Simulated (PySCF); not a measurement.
C3H3F3 (SMILES F[C@H]1CC1(F)F): properties at several levels of theory

**Molecular properties.** Dipole moment: 2.01 D (PBE/def2-TZVP, PySCF) [1]. Dipole moment: 2.10 D (r2SCAN/def2-TZVP, PySCF) [1]. Highest occupied level: -6.79 eV (PBE/def2-TZVP, PySCF) [1]. Highest occupied level: -7.09 eV (r2SCAN/def2-TZVP, PySCF) [1]. Mean static polarisability: 36.6 bohr³ (PBE/def2-TZVP, PySCF) [1]. Mean static polarisability: 35.6 bohr³ (r2SCAN/def2-TZVP, PySCF) [1]. Orbital gap: 6.69 eV (PBE/def2-TZVP, PySCF) [1]. Orbital gap: 7.46 eV (r2SCAN/def2-TZVP, PySCF) [1].

[1] gas phase, geometry PBE0-D3(BJ)/def2-SVP.

Read each number with its level of theory.
